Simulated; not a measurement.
## Property card for two-dimensional Pd

Pd:
```yaml
crystal:
  lattice:
    - [2.59711, 0.00000, 0.00000]
    - [-1.29856, 2.24916, 0.00000]
    - [0.00000, 0.00000, 26.00000]
  atoms:
    - { symbol: Pd, position: [0.00000, 0.00000, 0.50000] }
```
The run is spin-polarised; directions of the spins, atom by atom: +1.
Free-standing layer in the xy plane with vacuum along z and no interaction between images.

Method: plane-wave PAW r²SCAN+D4. Lattice and atoms are relaxed at this level; other levels are named.

**Structure**

```
Item                                        Result
-------------------------------------  -----------
In-plane lattice                       a = 2.597 Å
Distance between the outermost nuclei       0.00 Å
```

**Electronic structure**

```
Quantity                Result
--------------------  --------
Electronic character  metallic
Work function          6.11 eV
```

**Magnetism**

```
Property                  Result
--------------  ----------------
Magnetic order     ferromagnetic
Net moment      0.23 μB per atom
```

Space group P6/mmm (flat triangular-type). The layer was typed in or built on a layer type; whether it exists free-standing was not checked. It is flat by the symmetry kept. The cell was relaxed with r²SCAN+D4 under the symmetry of its start; its stability against distortions is not shown here. The final state is ferromagnetic, the only order run, not a proven ground state. The cell computed holds one magnetic atom, so no antiferromagnetic order was within reach. Other orbital occupations within this spin state were not tried. The small moment depends on smearing and k-mesh: it is 0.23 μB with 0.1 eV Gaussian smearing on a 30×30 mesh, as listed, and 0.32 μB with 0.05 eV on an 18×18 mesh at nearly the same lattice. The pairwise dispersion correction was not fitted to metals.

Potentials: the later of the program's two PAW sets.
